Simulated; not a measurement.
Phonons of hypothetical Pt (simple cubic) at X = (0.5, 0.0, 0.0), M = (0.5, 0.5, 0.0), R = (0.5, 0.5, 0.5).

hypothetical Pt (simple cubic)

```xyz
1
Lattice="2.6241 0.0000 0.0000 0.0000 2.6241 0.0000 0.0000 0.0000 2.6241" Properties=species:S:1:pos:R:3 pbc="T T T"
Pt     0.0000     0.0000     0.0000
```

Computed with PBE (plane waves to 420 eV, PAW, scalar-relativistic). DFPT wavenumbers on a 18×18×18 k mesh, in cm⁻¹ and rounded to 5; i marks imaginary ones, q is in fractions of the reciprocal vectors of the cell shown, and the three acoustic modes at Γ are left out. Pt is run without spin polarisation. Pt was placed on the given prototype; in this space group it isn't among the measured cells at hand, so it is a hypothetical phase, unless it forms under other conditions; the measured ambient cells at hand have space group No. 225. Pt was relaxed with its symmetry unable to fall. Spin-orbit coupling is left out, though Pt is heavy.

```json
[
 {"q": "X = (0.5, 0.0, 0.0)", "wavenumbers (cm⁻¹)": "25i (×2), 175"},
 {"q": "M = (0.5, 0.5, 0.0)", "wavenumbers (cm⁻¹)": "40i, 160 (×2)"},
 {"q": "R = (0.5, 0.5, 0.5)", "wavenumbers (cm⁻¹)": "155 (×3)"}
]
```

The structure is unstable at this level: the lowest mode is 40i cm⁻¹ at M = (0.5, 0.5, 0.0).

Highest mode: 175 cm⁻¹ at X = (0.5, 0.0, 0.0).
